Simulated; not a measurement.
B2Ru in space group P6/mmm (No. 191; Ru on 1a, B on 2d) under volume change, PBEsol in a plane-wave PAW code, shape and atoms relaxed at each volume.

```tsv
V (Å³/atom)	E − E(relaxed) (meV/atom)	P (GPa)
7.670	(withheld)	(withheld)
7.923	32.5	21.72
8.176	7.7	10.01
8.429	0.0	0.00
8.681	6.9	-8.56
8.934	(withheld)	(withheld)
9.187	56.4	-22.09
```

Q: Fill in the missing entries.

A: 
- 7.670, E − E(relaxed) (meV/atom): 77.3
- 7.670, P (GPa): 35.39
- 8.934, E − E(relaxed) (meV/atom): 26.3
- 8.934, P (GPa): -15.86

Q: What does a third-order Birch–Murnaghan fit give for V₀, B₀ and B′?

A: V₀ = 8.43 Å³/atom, B₀ = 308 GPa, B′ = 4.2.

The cell is a constructed one: a structure type filled with these elements; neither database checked (COD, Materials Project) lists it. COD files the formula under space group No. 59. Whether it is the stable phase at ambient conditions was not checked. The cell was relaxed with PBEsol under the symmetry of its start; its stability against distortions is not shown here. No spin polarisation was allowed.

Potentials: the earlier of the program's two PAW sets. The files were generated under PBE; for other functionals the program regenerates the frozen cores, and for LDA and PBEsol the local potential too.
